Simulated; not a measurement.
MoN4Si2:
```
CELL_PARAMETERS angstrom
      2.88766     0.00000     0.00000
     -1.44383     2.50079     0.00000
      0.00000     0.00000    40.00000
ATOMIC_POSITIONS crystal
  N  0.33333 0.66667 0.41321
  Si 0.66667 0.33333 0.42560
  N  0.66667 0.33333 0.46893
  Mo 0.00000 0.00000 0.50000
  N  0.66667 0.33333 0.53107
  Si 0.66667 0.33333 0.57440
  N  0.33333 0.66667 0.58679
```
Free-standing layer in the xy plane with vacuum along z and no interaction between images.

Relaxed with r²SCAN+D4. r²SCAN+D4 (plane waves, PAW) gives a gap of 1.90 eV.

What gap does HSE06 give on the same cell (PAW)?

2.37 eV, 0.48 eV more. The hybrid was solved on a coarser mesh and at special points; its gap is the smallest among all of these.

```json
[
 {"k": "Γ", "v1 r²SCAN+D4": "0.00", "c1 r²SCAN+D4": "3.01", "v1 HSE06": "(withheld)", "c1 HSE06": "(withheld)"},
 {"k": "M", "v1 r²SCAN+D4": "-1.05", "c1 r²SCAN+D4": "2.89", "v1 HSE06": "(withheld)", "c1 HSE06": "(withheld)"},
 {"k": "K", "v1 r²SCAN+D4": "-0.35", "c1 r²SCAN+D4": "1.90", "v1 HSE06": "-0.24", "c1 HSE06": "2.37"}
]
```

Top valence (v1) and lowest conduction level (c1) in eV from each method's valence maximum (which need not be a listed point): supply the withheld HSE06 values.


- Γ, v1 HSE06: 0.00
- Γ, c1 HSE06: 3.73
- M, v1 HSE06: -1.13
- M, c1 HSE06: 3.45

Cost on shared cores: the r²SCAN+D4 run (SCF on a 18×18×1 mesh, then bands and DOS) around 4 core-minutes (rough), the HSE06 run (SCF on 9×9×1, then a few points) around 12 core-minutes (rough); the tasks are unlike.

Space group P-6m2 (MA2Z4 (prismatic core, outer Z over the empty site)-type). The layer was typed in or built on a layer type; whether it exists free-standing was not checked. The cell was relaxed with r²SCAN+D4 under the symmetry of its start; its stability against distortions is not shown here. The run is not spin-polarised. Spin–orbit coupling is left out wherever it is not named.

Potentials: the later of the program's two PAW sets.
